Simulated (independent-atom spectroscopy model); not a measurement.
NaIO₄: X-ray fluorescence

Material: NaIO₄, density 4.205 g/cm³ (from a cell in the Crystallography Open Database). Calculated with the Sherman equation for a thick sample under monochromatic light: primary fluorescence only, ideal detector. Only a fixed set of main lines is modelled (Kα, Kβ; from Sc Lℓ, Lη, Lα, Lβ1-4,6,15, Lγ1-3; from Gd Mα and Mβ, which are rough), and Siegbahn partners within 80 eV are merged at their weighted mean. Lines under 1 keV or 0.3 % are left out.

Input settings:

```yaml
task: "xrf"
elements: ["Na", "I", "O"]
counts: [1, 1, 4]
density: 4.205   # g/cm^3
photon_energy: 8.048   # keV
incidence_angle: 30   # deg
take_off_angle: 60   # deg
```

Conditions: 8.048 keV photons, incidence 30°, take-off 60° from the surface.

```csv
energy (keV),assignment,relative intensity,depth (μm)
3.485,I Lℓ,3.2,3.0
3.780,I Lη,1.5,3.3
3.936,"I Lα1,2",100.0,3.5
4.221,I Lβ1,59.2,3.8
4.292,"I Lβ3,4",23.1,3.9
4.371,I Lβ6,0.91,4.0
4.508,"I Lβ2,15",16.3,4.1
4.803,I Lγ1,6.2,2.8
5.065,"I Lγ2,3",3.2,2.5
```

The depth is the 1/e sampling depth of each line in this geometry.

No peak is listed for Na, O: its lines are not excited, lie outside the range or fall under the cut.
